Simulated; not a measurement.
SnTe (rock salt, Fm-3m) under volume change, the unnamed program at the PBE level (PAW), scaled uniformly.

| V (Å³/atom) | E − E(relaxed) (meV/atom) | P (GPa) | gap on the k-mesh (eV) |
|---|---|---|---|
| 29.951 | 40.0 | 4.72 | 0.23 |
| 30.938 | 16.8 | 2.86 | 0.13 |
| 31.926 | 4.1 | 1.29 | 0.04 |
| 32.913 | 0.0 | 0.06 | 0.05 |
| 33.901 | 3.2 | -1.07 | 0.13 |
| 34.888 | 12.9 | -2.04 | 0.20 |
| 35.875 | 28.1 | -2.86 | 0.27 |

Task: What does a third-order Birch–Murnaghan fit give for V₀, B₀ and B′?

Result: V₀ = 32.93 Å³/atom, B₀ = 40.2 GPa, B′ = 4.4.

Symmetry was held in the PBE relaxation. Spin–orbit coupling is left out wherever it is not named.

Potentials: the later of the program's two PAW sets.
